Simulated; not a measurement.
Mg2TeS in space group R3m (No. 160; Mg on 3a, Mg on 3a, Te on 3a, S on 3a) under volume change, PBEsol in a plane-wave PAW code, shape and atoms relaxed at each volume.

| V (Å³/atom) | E − E(relaxed) (meV/atom) | P (GPa) | gap on the k-mesh (eV) |
|---|---|---|---|
| 25.066 | 35.6 | 4.98 | 1.51 |
| 25.892 | 15.0 | 3.06 | 1.48 |
| 26.719 | 3.6 | 1.42 | 1.44 |
| 27.545 | 0.0 | 0.00 | 1.40 |
| 28.371 | 3.2 | -1.22 | 1.35 |
| 29.198 | 12.3 | -2.26 | 1.31 |
| 30.024 | 26.3 | -3.17 | 1.27 |

### Question
What does a third-order Birch–Murnaghan fit give for V₀, B₀ and B′?

### Answer
V₀ = 27.55 Å³/atom, B₀ = 43.7 GPa, B′ = 4.0.

### Question
How does the gap respond to pressure near equilibrium?

### Answer
dE_g/d ln V ≈ -1.4 eV, so dE_g/dP = −(dE_g/d ln V)/B₀ ≈ 32 meV/GPa (for the gap sampled on this mesh).

The first step of the workflow began from a Materials Project structure, measured or hypothetical; the Crystallography Open Database copy checked does not list it. Whether it is the stable phase at ambient conditions was not checked. The cell was relaxed with PBEsol under the symmetry of its start; whether a distortion lowers the energy is not shown. Spin–orbit coupling is left out wherever it is not named.

Potentials: the later of the program's two PAW sets.
